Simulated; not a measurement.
Input:

NiSb:
```xyz
4
Lattice="3.9301 0.0000 0.0000 -1.9650 3.4035 0.0000 0.0000 0.0000 5.1237" Properties=species:S:1:pos:R:3 pbc="T T T"
Ni     0.0000     0.0000     0.0000
Ni     0.0000     0.0000     2.5619
Sb     0.0000     2.2690     1.2809
Sb     1.9650     1.1345     3.8428
```

This is the r²SCAN-relaxed structure.

Q: All from plane-wave PAW r²SCAN, unless another level is named. Estimate the electronic character.

A: metallic (no gap).

Q: Predict the density of states at the Fermi level.

A: 0.42 states/eV per atom (mean over ±0.08 eV).

Q: Predict the formation energy from the elements (no fitted shifts).

A: -0.26 eV/atom.

Space group P6_3/mmc (NiAs type). Symmetry was held in the r²SCAN relaxation; of distortions, only those at the zone centre were tested. The workflow began spin-polarised and lost its moments. The references are the lowest solids computed at this level, not always the standard phases. Scalar-relativistic: spin–orbit coupling is off unless named, which matters more the heavier the elements.

Potentials: the later of the program's two PAW sets.
